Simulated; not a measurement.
HgF in space group I4/mmm (No. 139; Hg on 4e, F on 4e) is relaxed with r²SCAN in a plane-wave PAW code. What lattice parameters of the conventional cell result?

a = 3.671 Å, c = 10.972 Å.

Give the free coordinates with the occupied sites.

In one choice of origin and axes:

```tsv
atom	site	symmetry	x	y	z
Hg	4e	4mm	0.0000	0.0000	0.1155
F	4e	4mm	0.0000	0.0000	0.3109
```

Is it a metal or does it have a gap at this level?

A gap of 1.86 eV, indirect.

The first step of the workflow began from a Materials Project structure, measured or hypothetical; the Crystallography Open Database files this formula in space group No. 139, but the cells were not matched. Whether it is the stable phase at ambient conditions was not checked. The r²SCAN relaxation kept the symmetry of its start; its stability against distortions is not shown here. A crystal of weakly bound molecules computed without a dispersion correction: the cell and the soft elastic constants depend strongly on that. Scalar-relativistic: spin–orbit coupling is off unless named, which matters more the heavier the elements.

Potentials: the later of the program's two PAW sets.
